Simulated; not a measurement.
Input file for the program:

Input:
```yaml
crystal:
  lattice:
    - [8.2376797703, 0.0, 0.0]
    - [-4.1188398852, 7.2061009589, 0.0]
    - [0.0, 0.0, 26.0]
  periodic: [true, true, false]
  atoms:
    - { symbol: C, position: [0.5065714431, 0.6650154484, 0.5] }
    - { symbol: C, position: [0.5065714431, 0.8415559947, 0.5] }
    - { symbol: C, position: [0.3349845516, 0.8415559947, 0.5] }
    - { symbol: C, position: [0.1584440053, 0.6650154484, 0.5] }
    - { symbol: C, position: [0.1584440053, 0.4934285569, 0.5] }
    - { symbol: C, position: [0.3349845516, 0.4934285569, 0.5] }
    - { symbol: C, position: [0.8415559947, 0.3349845516, 0.5] }
    - { symbol: C, position: [0.8415559947, 0.5065714431, 0.5] }
    - { symbol: C, position: [0.6650154484, 0.5065714431, 0.5] }
    - { symbol: C, position: [0.4934285569, 0.3349845516, 0.5] }
    - { symbol: C, position: [0.4934285569, 0.1584440053, 0.5] }
    - { symbol: C, position: [0.6650154484, 0.1584440053, 0.5] }
    - { symbol: N, position: [0.3309923202, 0.0, 0.5] }
    - { symbol: N, position: [0.3309923202, 0.3309923202, 0.5] }
    - { symbol: N, position: [0.0, 0.3309923202, 0.5] }
    - { symbol: N, position: [0.6690076798, 0.0, 0.5] }
    - { symbol: N, position: [0.6690076798, 0.6690076798, 0.5] }
    - { symbol: N, position: [0.0, 0.6690076798, 0.5] }
kpoints:
  mp_grid: { grid: [6, 6, 1] }
basis: { xc_grid: 2 }
hamiltonian:
  xc: pbe
  pseudopotentials: { kind: paw }
scf:
  occupations: { method: gaussian, width: 0.005 }
relax:
  f_tol: 0.005
  max_steps: 150
output:
  eigenvalues: true
  stress: true
  write_potential: true
  volumetric_format: []
```

Output (shortened):

```
WARN output.stress: scf.convergence.dr2_threshold = 2.5e-8 eV (the default of a walk held to its f_tol) is looser than the 1.8e-9 eV advised for a printed …
Pseudopotential: C, paw, valence charge 4
Pseudopotential: N, paw, valence charge 5
Functional definition: PBE
Crystal: 18 atoms, lattice volume = 1543.400 Å³
Basis set: ecut = 420 eV, 30131 PW (Γ), exchange–correlation on 120×120×360 points (8 copies of the dense FFT grid, shifted against one another)
Bands: 57, of which v1, the nominal top of the filled ones, is band 39 counted from 1 (38 counted from 0)
Symmetry: 8 space group operations
Space group: Cmmm (ITA 65), of the structure as read, at distance tolerance 1.2e-4 Å
k-points: 13 of 36
SCF 1 converged in 9 iterations: F = -5310.830517 eV  dr2 = 1.12e-9
relax step   1: F+E_penalty+E_count = -5310.83051711 eV  Δ(F+E_penalty+E_count) = +0.000e0 eV  max|allowed force component| = 4.583e-1 eV/Å  Δτ_max = 0.0000 Å  (9 SCF iters, dr2 threshold 6.25e-7 eV, accepted)
Crystal: 18 atoms, lattice volume = 1543.400 Å³
SCF 2 converged in 5 iterations: F = -5310.846329 eV  dr2 = 3.73e-6
relax step   2: F+E_penalty+E_count = -5310.84632937 eV  Δ(F+E_penalty+E_count) = -1.581e-2 eV  max|allowed force component| = 1.894e-1 eV/Å  Δτ_max = 0.0097 Å  (5 SCF iters, dr2 threshold 1.31e-5 eV, accepted)
Crystal: 18 atoms, lattice volume = 1543.400 Å³
SCF 3 converged in 5 iterations: F = -5310.849958 eV  dr2 = 1.13e-6
relax step   3: F+E_penalty+E_count = -5310.84995818 eV  Δ(F+E_penalty+E_count) = -3.629e-3 eV  max|allowed force component| = 3.171e-2 eV/Å  Δτ_max = 0.0076 Å  (5 SCF iters, dr2 threshold 2.24e-6 eV, accepted)
Crystal: 18 atoms, lattice volume = 1543.400 Å³
SCF 4 converged in 5 iterations: F = -5310.850016 eV  dr2 = 7.52e-9
relax step   4: F+E_penalty+E_count = -5310.85001595 eV  Δ(F+E_penalty+E_count) = -5.777e-5 eV  max|allowed force component| = 1.051e-2 eV/Å  Δτ_max = 0.0004 Å  (5 SCF iters, accepted)
Crystal: 18 atoms, lattice volume = 1543.400 Å³
SCF 5 converged in 4 iterations: F = -5310.850020 eV  dr2 = 5.31e-9
relax step   5: F+E_penalty+E_count = -5310.85002038 eV  Δ(F+E_penalty+E_count) = -4.430e-6 eV  max|allowed force component| = 1.491e-4 eV/Å  Δτ_max = 0.0001 Å  (4 SCF iters, accepted)
WARN: The output density's exchange-correlation potential varies sharply where the density is thin …
SCF converged after 4 iterations
Stability not checked: this state was not tested for a lower state beside it, because too few of the mixer's solves of this state at the end of the SCF gave a …
Free energy (F): -5310.850020 eV
Harris-Foulkes:  -5310.850020 eV  (|F-HF|=2.78e-9)
Internal energy: -5310.850020 eV  (E = F + TS)
E sigma→0 (E₀):  -5310.850020 eV
Fermi energy:    -5.225515 eV
--- Per-component energies (eV) ---
  E_band       = -1097.784304
  E_kinetic    = 1870.125812
  E_local      = -59225.776116  (includes V_loc(G=0)·N_el)
  E_nonlocal   = 606.557808
  E_hartree    = 28504.171539
  E_xc         = -928.353965
  E_vxc        = -1159.936423  (∫ρ·V_xc dr)
  E_paw        = -1956.367619  (= ΣΔE_a)
  E_vpaw       = -197.097779  (= ΣTr[D̂ρ^β])
  E_aug_tail   = 0.000633  (compensation charges beyond the density's cutoff)
  E_ewald      = 25818.791888
  E_smearing   =  0.000000  (= −TS)
  E_closure    = 0.000000  (closes the sum)
  Σ components = -5310.850020   (vs F -5310.850020, Δ=0.00e0)
--- Forces (eV/Å), atoms counted from 1 ---
  atom   1  C      0.00003014     0.00006625     0.00000000
  atom   2  C     -0.00005718    -0.00009780     0.00000000
  atom   3  C      0.00005718    -0.00009780     0.00000000
  atom   4  C     -0.00003014     0.00006625     0.00000000
  atom   5  C     -0.00013912     0.00014911     0.00000000
  atom   6  C      0.00013912     0.00014911     0.00000000
  atom   7  C      0.00003014    -0.00006625     0.00000000
  atom   8  C      0.00013912    -0.00014911     0.00000000
  atom   9  C     -0.00013912    -0.00014911     0.00000000
  atom  10  C     -0.00003014    -0.00006625     0.00000000
  atom  11  C      0.00005718     0.00009780     0.00000000
  atom  12  C     -0.00005718     0.00009780     0.00000000
  atom  13  N     -0.00008073     0.00000000     0.00000000
  atom  14  N      0.00013460    -0.00002621     0.00000000
  atom  15  N     -0.00013460    -0.00002621     0.00000000
  atom  16  N      0.00008073     0.00000000     0.00000000
  atom  17  N     -0.00013460     0.00002621     0.00000000
  atom  18  N      0.00013460     0.00002621     0.00000000
  max |Σ_I F_I| component: 0.00e0 eV/Å
--- 2D stress c σ (N/m, compression-positive) ---
        1.636245       0.000000       0.000000
        0.000000       0.448514       0.000000
        0.000000       0.000000       0.000000
  P = ½ c Tr σ = 1.0424 N/m
--- Band table (eV; the first three rows and the last of 13) ---
  k-point 0: bands = ["-25.9175", "-25.0305", "-25.0295", "-23.8398", "-23.8015", "-22.7246", "-22.4686", "-19.4726", "-18.9944", "-18.9195", "-18.5580", "-18.4982", "-15.6917", "-15.6531", "-15.3444", "-14.5264", "-14.2108", "-12.8998", "-12.8993", …
  k-point 1: bands = ["-25.8823", "-25.1178", "-25.0464", "-23.8095", "-23.7258", "-22.7957", "-22.3365", "-19.9382", "-19.1962", "-18.9450", "-18.1543", "-18.0601", "-16.0483", "-15.6708", "-14.9621", "-14.6115", "-14.4764", "-12.9526", "-12.7267", …
  k-point 2: bands = ["-25.7863", "-25.3040", "-25.0774", "-23.7642", "-23.5286", "-22.9865", "-21.9771", "-20.6231", "-19.4440", "-18.9117", "-17.5578", "-17.3604", "-16.4805", "-15.8061", "-15.2575", "-14.5940", "-14.2151", "-13.1957", "-13.0033", …
  k-point 12: bands = ["-25.6836", "-25.4413", "-25.1133", "-23.6499", "-23.4479", "-23.1524", "-21.6473", "-20.9435", "-19.8835", "-18.4953", "-17.5711", "-16.7672", "-16.6066", "-16.0324", "-15.6697", "-14.2899", "-13.9798", "-13.4670", "-13.0297", …
  ° read free of the cell's end (the report's vacuum.weakly_bound_levels)
  °? not known for the slab's own: over its row's bound_up_to_ev there, or no deeper under its free states than its continued_xc_part_ev in size
--- Relaxed structure (5 steps of the walk, 5 accepted, 0 SCFs on fresh bases) ---
  F+E_penalty+E_count = -5310.85002038 eV   max|allowed force component| = 1.491e-4 eV/Å
  cell:  # Å, volume = 1543.4004 Å³
    - [8.2376797703, 2.857858292488663e-11, 0.0]
    - [-4.118839885175, 7.206100958885711, 0.0]
    - [0.0, 0.0, 26.0]
  atoms:
    - { symbol: C, position: [0.5074224515572785, 0.6656780888738397, 0.5] }
    - { symbol: C, position: [0.5075215791052569, 0.8421326789807313, 0.5] }
    - { symbol: C, position: [0.3346110998754744, 0.8421326789807312, 0.5] }
    - { symbol: C, position: [0.15825563731656114, 0.6656780888738395, 0.5] }
    - { symbol: C, position: [0.15895586214616297, 0.4944860045239695, 0.5] }
    - { symbol: C, position: [0.33553014237780654, 0.49448600452396946, 0.5] }
    - { symbol: C, position: [0.8417443626834388, 0.3343219111261603, 0.5] }
    - { symbol: C, position: [0.8410441378538369, 0.5055139954760304, 0.5] }
    - { symbol: C, position: [0.6644698576221936, 0.5055139954760305, 0.5] }
    - { symbol: C, position: [0.49257754844272156, 0.3343219111261603, 0.5] }
    - { symbol: C, position: [0.49247842089474314, 0.15786732101926879, 0.5] }
    - { symbol: C, position: [0.6653889001245257, 0.1578673210192688, 0.5] }
    - { symbol: N, position: [0.32889637386157, 0.0, 0.5] }
    - { symbol: N, position: [0.32940278132972467, 0.3309436853200214, 0.5] }
    - { symbol: N, position: [0.001540903990296827, 0.3309436853200215, 0.5] }
    - { symbol: N, position: [0.6711036261384299, 0.0, 0.5] }
    - { symbol: N, position: [0.6705972186702754, 0.6690563146799785, 0.5] }
    - { symbol: N, position: [-0.001540903990296827, 0.6690563146799785, 0.5] }
```

Cost: about 10 core-minutes (a rough figure) on shared cores.

This run is a variant of the relaxed cell: strain -1 % along x, +0 % along y, atoms relaxed.

The layer was typed in or built on a layer type; whether it exists free-standing was not checked. It is flat by the symmetry kept. The strained cell keeps its size and symmetry.

Potentials: the later of the program's two PAW sets.

The program is a plane-wave DFT code.
